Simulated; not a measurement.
**SiGe under pressure: fit and missing row**

SiGe, P6_3mc, a = 3.943 Å, c = 6.510 Å. The structure is a Materials Project entry; whether it is the stable form wasn't checked. The program: Cell and atoms are relaxed at each pressure, and no other structure is tried, so the rows at high pressure may lie past a change of phase.

```tsv
V (Å³/atom)	P (GPa)
15.165	59.98
17.256	30.00
?	14.99
20.063	8.00
21.116	3.01
21.913	0.03
22.928	-2.99
```

Question: Take V0 = 21.913 Å³/atom, count pressures from its P0 = 0.03 GPa, fit the third-order Birch–Murnaghan form to the other rows, and predict the missing volume.

Answer: With the Eulerian strain f = ½[(V0/V)^(2/3) − 1] and y = (P − P0)/[3f(1 + 2f)^(5/2)], the form is the line y = B0 + 1.5 B0 (B0′ − 4) f. Rows (f, y): 0.13906, 77.8; 0.08633, 77.7; 0.03028, 75.7; 0.01250, 74.7; -0.01487, 73.0. Means f = 0.05066, y = 75.780; Σ(Δf)² = 0.01525, ΣΔfΔy = 0.4721; the slope is their ratio. y = 74.21 + 30.95 f GPa, so B0 = 74.2 GPa and B0′ = 4 + 2 × (30.95)/(3 × 74.21) = 4.28. P = 14.99 GPa is met at f = 0.05149 (y = 75.80), so V = V0 (1 + 2f)^(−3/2) = 18.917 Å³/atom. The run gave 18.940 Å³/atom, so the fit is 0.023 Å³/atom too low, within twice the rms miss on the fitted rows (0.019 Å³/atom).

The mesh isn't the same in all rows (12×12×6, 12×12×8).

Cost: 12 of the runs behind this (inputs of 4 atoms) needed 20 to 86 s of wall time each (median 40 s), on one thread of Arm Neoverse V1 or Intel Xeon 6975P-C (Granite Rapids). Launch command: `dft run input.yaml --threads 1 --pin off --max-ram 2560MiB --backend cpu --events-out ev --progress --plain --runs-dir out`. The hosts were shared, and the program was a development build.
